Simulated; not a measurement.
CoSi₂ in space group P6/mmm (No. 191; Co on 1a, Si on 2d) under volume change, PBEsol (plane waves, PAW), shape and atoms relaxed at each volume.

| V (Å³/atom) | E − E(relaxed) (meV/atom) | P (GPa) |
|---|---|---|
| 11.044 | 59.5 | 19.00 |
| 11.408 | 24.9 | 11.61 |
| 11.772 | 5.9 | 5.32 |
| 12.136 | 0.0 | 0.00 |
| 12.500 | 5.3 | -4.50 |
| 12.864 | 19.9 | -8.30 |
| 13.229 | 42.5 | -11.49 |

Task: What does a third-order Birch–Murnaghan fit give for V₀, B₀ and B′?

Result: V₀ = 12.14 Å³/atom, B₀ = 162 GPa, B′ = 4.5.

A made-up cell: these elements were put on the sites of a structure type; neither database checked (COD, Materials Project) lists it. It is not the phase usual at ambient conditions (space group No. 225). Symmetry was held in the PBEsol relaxation. At this level the phase is dynamically unstable (imaginary phonons). The workflow began spin-polarised and lost its moments. The cell computed holds one magnetic atom, so no antiferromagnetic order was within reach.

Potentials: the earlier of the program's two PAW sets. The files were generated under PBE; for other functionals the program regenerates the frozen cores, and for LDA and PBEsol the local potential too.
